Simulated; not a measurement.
## Relaxation: LaPt2

The input file (plane waves):

```yaml
crystal:
  lattice:
    - [0.0, 3.949537, 3.949537]
    - [3.949537, 0.0, 3.949537]
    - [3.949537, 3.949537, 0.0]
  atoms:
    - { symbol: Pt, position: [0.625, 0.625, 0.625] }
    - { symbol: Pt, position: [0.125, 0.625, 0.625] }
    - { symbol: Pt, position: [0.625, 0.625, 0.125] }
    - { symbol: Pt, position: [0.625, 0.125, 0.625] }
    - { symbol: La, position: [0.0, 0.0, 0.0] }
    - { symbol: La, position: [0.25, 0.25, 0.25] }
  symmetry: { tolerance: 0.0003 }
kpoints:
  mp_grid: { grid: [8, 8, 8], shift: [0, 0, 0] }
magnetization:
  spin_polarized: false
scf:
  occupations: { method: fermi_dirac, width: 0.0499 }
  lower_state_search: "off"
hamiltonian:
  pseudopotentials: { kind: paw }
  xc: r2scan
basis:
  ecutwfc: 500
  fft_grid_basis: typed
relax:
  max_steps: 60
  cell: { p_target: 0.0 }
  f_tol: 0.03
output:
  forces: true
  stress: true
  eigenvalues: true
  bader: true
  populations: true
  elf: true
  write_potential: true
  volumetric_format: npy
  dos:
    e_range: [-12, 8]
    de: 0.05
    projected: { site_lists: { La: [La], Pt: [Pt] } }
checkpoint:
  read: saved_state
```

Launch command:

```bash
dft run input.yaml --threads 2 --pin off --max-ram 2560MiB --backend cpu --events-out ev --progress --plain --runs-dir out
```

Origin of the cell: a known structure type with other elements, at an estimated volume, so it need not be a known compound.

The saved state is a converged single point of the same cell.

Steps («new basis» is an SCF on plane waves selected anew at the same cell):

```tsv
step	ΔF (meV/atom)	max force component (eV/Å)	P (GPa)	volume (Å³)	SCF iterations	step was
1	0.0	0.000	-4.33	123.22	6	accepted
2	26.7	0.000	10.64	112.76	8	rejected
3	-8.5	0.000	-0.51	120.00	11	accepted
4	-8.6	0.000	0.03	119.58	5	accepted
5	-8.4	0.000	0.03	119.58	6	new basis
```

Step 1, with forces in eV/Å:

```xyz
6
Lattice="0.000 3.950 3.950 3.950 0.000 3.950 3.950 3.950 0.000" Properties=species:S:1:pos:R:3:forces:R:3 pbc="T T T" step=1
Pt    4.937    4.937    4.937    0.000    0.000    0.000
Pt    4.937    2.962    2.962    0.000    0.000    0.000
Pt    2.962    2.962    4.937    0.000    0.000    0.000
Pt    2.962    4.937    2.962    0.000    0.000    0.000
La    0.000    0.000    0.000    0.000    0.000    0.000
La    1.975    1.975    1.975    0.000    0.000    0.000
```

Step 3, with forces in eV/Å:

```xyz
6
Lattice="0.000 3.915 3.915 3.915 0.000 3.915 3.915 3.915 0.000" Properties=species:S:1:pos:R:3:forces:R:3 pbc="T T T" step=3
Pt    4.894    4.894    4.894    0.000    0.000    0.000
Pt    4.894    2.936    2.936    0.000    0.000    0.000
Pt    2.936    2.936    4.894    0.000    0.000    0.000
Pt    2.936    4.894    2.936    0.000    0.000    0.000
La    0.000    0.000    0.000    0.000    0.000    0.000
La    1.957    1.957    1.957    0.000    0.000    0.000
```

Step 5, with forces in eV/Å:

```xyz
6
Lattice="0.000 3.910 3.910 3.910 0.000 3.910 3.910 3.910 0.000" Properties=species:S:1:pos:R:3:forces:R:3 pbc="T T T" step=5
Pt    4.888    4.888    4.888    0.000    0.000    0.000
Pt    4.888    2.933    2.933    0.000    0.000    0.000
Pt    2.933    2.933    4.888    0.000    0.000    0.000
Pt    2.933    4.888    2.933    0.000    0.000    0.000
La    0.000    0.000    0.000    0.000    0.000    0.000
La    1.955    1.955    1.955    0.000    0.000    0.000
```

```yaml
Free_energy_lowered_by: 8.4 meV/atom
Volume_change: -2.95 %
Final_pressure: 0.03 GPa
Relaxation_steps_listed: 5
```

Caveats: no moments, though an odd count or open d shells may carry them; no spin-orbit coupling, though heavy elements are present; the relaxation held the start's symmetry, so the end may be a saddle point.

The run took 91 s of wall time on 2 CPU thread(s) of a shared host, from a saved density.
